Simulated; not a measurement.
An input:

Input:
```yaml
crystal:
  lattice:
    - [4.3661999489, 0.0, 0.0]
    - [-2.1830999745, 3.7812400738, 0.0]
    - [0.0, 0.0, 4.9536]
  atoms:
    - { symbol: Se, position: [0.2254, 0.0, 0.8333333333] }
    - { symbol: Se, position: [0.0, 0.2254, 0.1666666667] }
    - { symbol: Se, position: [0.7746, 0.7746, 0.5] }
kpoints:
  mp_grid: { grid: [6, 6, 5] }
hamiltonian:
  xc: r2scan
  dispersion: d4
  pseudopotentials: { paw: { folder: ./paw }, kind: paw }
scf:
  occupations: { method: gaussian, width: 0.05 }
relax:
  f_tol: 0.02
  max_steps: 150
  cell: {}
output: { eigenvalues: true }
```

Task: How many symmetry operations and irreducible k-points will the run report?

Result: 6 operations, 27 of 180 k-points.

Task: With a cutoff of 500 eV, how many plane waves at Γ?

Result: 2017.

It took very roughly 80 core-seconds on shared server cores.

Space group P3_121 (trigonal Se type). The r²SCAN+D4 relaxation kept the symmetry of its start.

Potentials: the earlier of the program's two PAW sets. The files were generated under PBE; for other functionals the program regenerates the frozen cores, and for LDA and PBEsol the local potential too.

The program is a plane-wave DFT code.
